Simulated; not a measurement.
A starting guess for ReC:

```xyz
2
Lattice="0.0000 2.1652 2.1652 2.1652 0.0000 2.1652 2.1652 2.1652 0.0000" Properties=species:S:1:pos:R:3 pbc="T T T"
Re     0.0000     0.0000     0.0000
C      2.1652     2.1652     2.1652
```

Question: What pressure does DFT-PBE with PAW potentials find here?

Answer: 4.1 GPa.

Question: Cell and atoms are relaxed under the start's symmetry. What changes?

Answer: The volume grows by 1.1 % and the energy changes by -1 meV/atom; space group Fm-3m. Structure at the end of this first relaxation, on a coarse k-mesh:
```xyz
2
Lattice="0.0000 2.1731 2.1731 2.1731 0.0000 2.1731 2.1731 2.1731 0.0000" Properties=species:S:1:pos:R:3 pbc="T T T"
Re     0.0000     0.0000     0.0000
C      2.1731     2.1731     2.1731
```

The start of the workflow was typed in or built on a structure type; neither database checked (COD, Materials Project) lists it. Its standing as an ambient phase is unchecked. The PBE relaxation kept the symmetry of its start; whether a distortion lowers the energy is not shown. No spin polarisation was allowed. Its formation energy is positive at this level, so the cell may be metastable or incomplete. Spin–orbit coupling is left out wherever it is not named.

Potentials: the earlier of the program's two PAW sets.
